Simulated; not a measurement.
InSb:
```xyz
12
Lattice="3.0252 -3.0871 0.0000 3.0252 3.0871 0.0000 0.0000 0.0000 18.4990" Properties=species:S:1:pos:R:3 pbc="T T T"
In     3.0252     2.7323     4.6247
In     3.0252    -2.7323    13.8742
In     3.0252     0.2734     7.5640
In     3.0252    -0.2734    10.9349
In     3.0252    -0.2734    16.8135
In     3.0252     0.2734     1.6854
Sb     3.0252    -0.3432     4.6247
Sb     3.0252     0.3432    13.8742
Sb     3.0252    -2.8062     7.8452
Sb     3.0252     2.8062    10.6538
Sb     3.0252     2.8062    17.0947
Sb     3.0252    -2.8062     1.4043
```

Relaxed with r²SCAN. Special points in fractions of this cell's reciprocal vectors: Γ (0.000, 0.000, 0.000); Y (-0.500, 0.500, 0.000); C0 (-0.490, 0.510, 0.000); Σ0 (0.490, 0.490, 0.000); Z (0.000, 0.000, 0.500); A0 (0.490, 0.490, 0.500); E0 (-0.490, 0.510, 0.500); T (-0.500, 0.500, 0.500); S (0.000, 0.500, 0.000); R (0.000, 0.500, 0.500).

### Question
List the band energies nearest the Fermi level at these points for the unnamed program at the r²SCAN with spin–orbit coupling level (PAW).

### Answer
In eV from the Fermi level; about four levels below and three above (degenerate sets whole), none deeper than 8.9 eV; points with the same levels are listed once.

```
k                     below                above
--  -----------------------  -------------------
Γ   -0.47 -0.47 -0.05 -0.05  1.85 1.85 2.89 2.89
Y   -1.74 -1.74 -0.92 -0.92  0.28 0.28 0.71 0.71
Z   -0.34 -0.34 -0.34 -0.34  0.17 0.17 0.17 0.17
A0  -0.76 -0.76 -0.76 -0.76  1.87 1.87 1.87 1.87
S   -0.21 -0.21 -0.20 -0.20  0.05 0.05 0.42 0.42
R   -0.20 -0.20 -0.20 -0.20  0.40 0.40 0.40 0.40
```

Space group Cmcm. The first step of the workflow began from a Materials Project structure, measured or hypothetical; the Crystallography Open Database copy checked does not list it. It is not the phase usual at ambient conditions (space group No. 216). Symmetry was held in the r²SCAN relaxation; whether a distortion lowers the energy is not shown.

Potentials: the later of the program's two PAW sets.
